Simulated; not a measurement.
Cs2S in space group P6_3/mmc (No. 194; Cs on 2a, S on 2c, Cs on 2d) at seven volumes, DFT-PBEsol with PAW potentials, shape and atoms relaxed at each. One row is withheld.

| V (Å³/atom) | P (GPa) | gap on the k-mesh (eV) |
|---|---|---|
| 32.904 | 2.13 | 2.30 |
| 33.989 | 1.27 | 2.28 |
| 35.073 | ? | ? |
| 36.158 | 0.00 | 2.21 |
| 37.243 | -0.46 | 2.16 |
| 38.328 | -0.84 | 2.10 |
| 39.412 | -1.14 | 2.03 |

### Question
Fit the shown pressures and predict the withheld one.

### Answer
P = (3/2)B₀(x^(7/2) − x^(5/2))[1 + (3/4)(B′ − 4)(x − 1)] with x = (V₀/V)^(2/3). Least squares on the six rows gives V₀ = 36.160 Å³/atom, B₀ = 17.1 GPa, B′ = 5.91. At V = 35.073, x = 1.0206 and P = 0.57 GPa. The run itself gave 0.57 GPa.

### Question
Do the same for the gap.

### Answer
A parabola in y = ln(V/V₀) gives E_g = 2.21 + (-1.5)y + (-6)y² eV; at y = -0.0305 that is 2.25 eV. The run gave 2.25 eV.

The workflow started from an entry of the Crystallography Open Database (COD), which files this formula under 2 space groups. Its standing as an ambient phase is unchecked. The PBEsol relaxation kept the symmetry of its start; its stability against distortions is not shown here. The volume moved by -31 % from the start of the relaxation. The volume fell by over 15 % from the filed cell, which may lack light atoms or belong to other conditions. Spin–orbit coupling is left out wherever it is not named.

Potentials: the later of the program's two PAW sets.
